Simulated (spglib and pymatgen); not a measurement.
# HgO: one structure

An unreduced description of a crystal follows.

```
CELL_PARAMETERS angstrom
      3.74731     0.00000     0.00000
      0.00000     0.00000     8.89903
      5.62097    -3.24527     8.89903
ATOMIC_POSITIONS crystal
  Hg 0.02750 0.68846 0.34697
  Hg 0.73151 0.58980 0.11230
  Hg 0.73151 0.49113 0.87763
  O  0.05192 0.31154 0.55722
  O  0.38668 0.86805 0.66738
  O  0.05192 0.08980 0.11230
```

### Question
What is the symmetry of this crystal? Give space group, standard cell and sites.

### Answer
Trigonal, point group 32, Pearson symbol hP6; the primitive cell holds 6 atoms. Sites, in one of the equivalent choices of origin:

Space group P3₂21 (No. 154); a = b = 3.7473 Å, c = 8.8990 Å, α = β = 90.00°, γ = 120.00°

```csv
atom,site,symmetry,x,y,z
Hg,3a,.2.,0.7653,0.7653,0.0000
O,3b,.2.,0.4449,0.4449,0.5000
```

Coordinates from mp-1077107 of the Materials Project (computed, not measured). Analysis: spglib and pymatgen, 0.01 Å.
